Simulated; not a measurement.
P2O5 in space group Pnma (No. 62; Pearson symbol oP28) is relaxed with r²SCAN in a plane-wave PAW code. What lattice parameters of the conventional cell result?

a = 9.271 Å, b = 4.903 Å, c = 7.223 Å.

Give the free coordinates with the occupied sites.

In one choice of origin and axes:

```csv
atom,site,symmetry,x,y,z
P,4c,.m.,0.2439,0.2500,0.7111
P,4c,.m.,0.4010,0.2500,0.3483
O,4c,.m.,0.2766,0.2500,0.4963
O,4c,.m.,0.1374,0.7500,0.3403
O,4c,.m.,0.0501,0.2500,0.0893
O,8d,1,0.3622,0.0015,0.2199
```

Is it a metal or does it have a gap at this level?

A gap of 6.15 eV.

The workflow started from a Materials Project entry (that database holds measured and hypothetical structures alike); the Crystallography Open Database files this formula in space group No. 62, but the cells were not matched. Whether it is the stable phase at ambient conditions was not checked. Symmetry was held in the r²SCAN relaxation; whether a distortion lowers the energy is not shown. A crystal of weakly bound layers computed without a dispersion correction: the cell and the soft elastic constants depend strongly on that.

Potentials: the later of the program's two PAW sets.
